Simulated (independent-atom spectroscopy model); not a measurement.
## Cd₂TeS: electron backscattering and penetration

Material: Cd₂TeS, density 5.139 g/cm³ (from a DFT-relaxed cell). Monte Carlo simulation with 6000 electron tracks, free-atom Dirac elastic cross sections and the Joy-Luo stopping power; no straggling, secondaries or channelling.

Beam tilt 0° from the normal.

```
beam (keV)  backscatter coefficient  mean exit energy / beam energy  depth holding 99 % of tracks (nm)  median deposition depth (nm)  radius holding 90 % of exits (nm)
         3                     0.37                            0.72                                100                            30                                 51
        30                     0.38                            0.73                               3500                          1100                               1900
        50                     0.40                            0.73                               8300                          2500                               4500
```

Run: 2.1 s of CPU time on 1 thread of Intel(R) Xeon(R) Processor @ 2.60GHz (shared host), peak memory 0.87 GiB.
